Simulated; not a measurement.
An input:

Input:
```yaml
crystal:
  lattice:
    - [7.1282224977, 2.1388361854, 0.0]
    - [-7.1282224977, 2.1388361854, 0.0]
    - [-0.6305663865, 0.0, 7.0918323016]
  atoms:
    - { symbol: K, position: [0.6333396616, 0.3666603384, 0.629262463] }
    - { symbol: K, position: [0.3666603384, 0.6333396616, 0.370737537] }
    - { symbol: Sb, position: [0.3154324656, 0.6845675344, 0.8696923834] }
    - { symbol: Sb, position: [0.6845675344, 0.3154324656, 0.1303076166] }
    - { symbol: Sb, position: [0.0532951873, 0.9467048127, 0.181934119] }
    - { symbol: Sb, position: [0.9467048127, 0.0532951873, 0.818065881] }
kpoints:
  mp_grid: { grid: [7, 7, 4] }
hamiltonian:
  xc: r2scan
  pseudopotentials: { kind: paw }
scf:
  occupations: { method: gaussian, width: 0.01 }
relax:
  f_tol: 0.01
  max_steps: 60
  cell: { stress_tol: 0.004 }
output: { eigenvalues: true }
```

Task: How many symmetry operations and irreducible k-points will the run report?

Result: 4 operations, 60 of 196 k-points.

Task: With a cutoff of 500 eV, how many plane waves at Γ?

Result: 5481.

It took about 14 core-minutes (a rough figure) on shared server cores.

Space group C2/m. The workflow started from a Materials Project entry (that database holds measured and hypothetical structures alike); the Crystallography Open Database copy checked does not list it. Its standing as an ambient phase is unchecked. The cell was relaxed with r²SCAN under the symmetry of its start; whether a distortion lowers the energy is not shown. Scalar-relativistic: spin–orbit coupling is off unless named, which matters more the heavier the elements.

Potentials: the later of the program's two PAW sets.

The program is a plane-wave DFT code.
